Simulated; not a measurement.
Input file of a DFT run on Ra2P with the program:

```yaml
crystal:
  lattice:
    - [4.6857724922, 0.0, 0.0]
    - [-2.3428862461, 4.0579980146, 0.0]
    - [0.0, 0.0, 8.1878512335]
  atoms:
    - { symbol: Ra, position: [0.3357976027, 0.6715952053, 0.2154083715] }
    - { symbol: Ra, position: [0.6666666667, 0.3333333333, 0.7845916285] }
    - { symbol: P, position: [0.0, 0.0, 0.0] }
basis:
  ecutwfc: 600
  ecutrho_ratio: 5
kpoints:
  mp_grid: { grid: [8, 8, 4] }
hamiltonian:
  xc: pbesol
scf:
  occupations: { method: gaussian, width: 0.05 }
output:
  forces: true
  stress: true
  eigenvalues: true
  write_density: true
  write_potential: true
  elf: true
  volumetric_format: npy
```

Launched as:
```sh
dft run input.yaml --threads 4 --pin off --max-ram 4096MiB --backend cpu --events-out ev --progress --plain --runs-dir out
```

The start was a prototype's sites filled with these elements, not a measured cell.

Problem. Predict the main results.

Solution. Pressure 0.0 GPa, gap on the mesh zero (metallic), largest force component 0.036 eV/Å (PBEsol, scalar-relativistic).

Problem. About how long does the run take on 4 threads of Intel(R) Xeon(R) Gold 6455B (Sapphire Rapids), with other jobs on the host, and how much memory does it need?

Solution. About 9.8 s, with a peak of 1 GiB.

What the program printed, in part:

```
Pseudopotentials: kind: paw
Pseudopotential: Ra, paw, valence charge 20, recommended cutoff 540 eV (normal), Ra.paw
Pseudopotential: P, paw, valence charge 5, recommended cutoff 420 eV (normal), P.paw
Crystal: 3 atoms, lattice volume = 155.691 Å³
Basis set: ecut = 600 eV, 5181 PW (Γ), exchange–correlation on 90×90×150 points (8 copies of the dense FFT grid, shifted against one another)
Bands: 27, of which v1, the nominal top of the filled ones, is band 23 counted from 1 (22 counted from 0)
Symmetry: 2 space group operations
Space group: Cm (ITA 8), of the structure as read, at distance tolerance 5.4e-5 Å
k-points: 78 of 256 (time reversal used)
Initial density: superposition of atomic densities (chi_scale 0.1, normalization cell, long waves kept (reshape's long-wave potential 0.12 eV rms))
Initial wavefunctions: pseudopotential atomic-orbital guess
Functional: x = pbesol(κ = 0.804, μ = 0.12346), c = pbesol(β = 0.046)
```

SCF trace (energy estimate counted from the last row):
```
iteration   ΔE (eV)  density residual (eV)
        1    -0.307                 1.36e0
        2    -0.140                6.84e-1
        3    -0.011                7.50e-2
        4  -6.1e-04                1.08e-2
        5   1.2e-04                9.44e-4
        6   9.3e-05                2.11e-4
        7   8.3e-05                2.67e-5
        8   1.0e-06                3.41e-6
        9     0.000                2.34e-7
       10     0.000                2.25e-8
```

```
SCF 1 converged in 10 iterations: F = -31112.890885 eV  dr2 = 2.25e-8
SCF converged after 10 iterations
Free energy (F): -31112.890885 eV
E sigma→0 (E₀):  -31112.890263 eV
Entropy (-TS):   -0.001243 eV (-0.414 meV/atom)
Fermi energy:    7.188337 eV
--- Forces (eV/Å), atoms counted from 1 ---
  atom   1  Ra     0.00000000    -0.03640016     0.00092255
  atom   2  Ra     0.00000000     0.00753608    -0.00001680
  atom   3  P      0.00000000     0.02886256    -0.00090566
--- Stress (GPa, compression-positive) ---
        0.012506       0.000000       0.000000
        0.000000      -0.043905      -0.075346
        0.000000      -0.075346      -0.005067
  P = ⅓ Tr σ = -0.0122 GPa (-0.122 kbar)
```

Total energies depend on the potentials used, so only differences within one code and one set of settings carry meaning.

Scalar-relativistic only: spin–orbit splittings of the heavy atoms' levels are missing. The cell is a metal with an odd number of electrons, and spin polarisation wasn't tried.
